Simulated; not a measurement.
# Al5Cu and its competing phases

Level of theory: DFT PBE, scalar-relativistic, plane waves, PAW. Settings: cutoff 420 eV, Γ-centred meshes spaced at most about 0.3 Å⁻¹, and about 0.25 Å⁻¹ or finer for metals (2π included), Gaussian smearing. No spin polarisation.

Formation energies are uncorrected and refer to the elements' standard structures at the same level.

Temperature and zero-point effects are left out.

The competitors are the elements and 6 reference phases of this chemical system (from databases or known types: Al2Cu, Al3Cu, Al3Cu2, Al4Cu9, AlCu, AlCu3), relaxed at the same level; other known phases may be missing.

The candidate was reached from: Al and Cu ordered on fcc sites.

```xyz
6
Lattice="2.8446 0.0000 0.0000 -1.4223 2.4635 0.0000 0.0000 0.0000 13.3657" Properties=species:S:1:pos:R:3 pbc="T T T"
Al    0.0000    0.0000    0.0000
Al    0.0000    1.6423   11.0287
Al    1.4223    0.8212    8.6983
Al    0.0000    1.6423    4.6674
Al    1.4223    0.8212    2.3370
Cu    0.0000    0.0000    6.6828
```

The lowest competing mixture at this composition:

| phase | space group | source | share of atoms | ΔE_f (eV/atom) |
| --- | --- | --- | --- | --- |
| Al | - | element | 0.5000 | 0.000 |
| Al2Cu | Fm-3m (No. 225) | Materials Project | 0.5000 | -0.185 |

Q: What are the hull's energy here, the candidate's formation energy and its margin?

A: The hull lies at -0.092 eV/atom, the weighted sum of the last column. The candidate has -0.035 eV/atom, which is 57 meV/atom above it (58 meV/atom from unrounded values). The candidate matches no cell in the subsets of the Crystallography Open Database and the Materials Project at hand. It is metastable at best. Whether it is a true minimum wasn't tested by phonons.
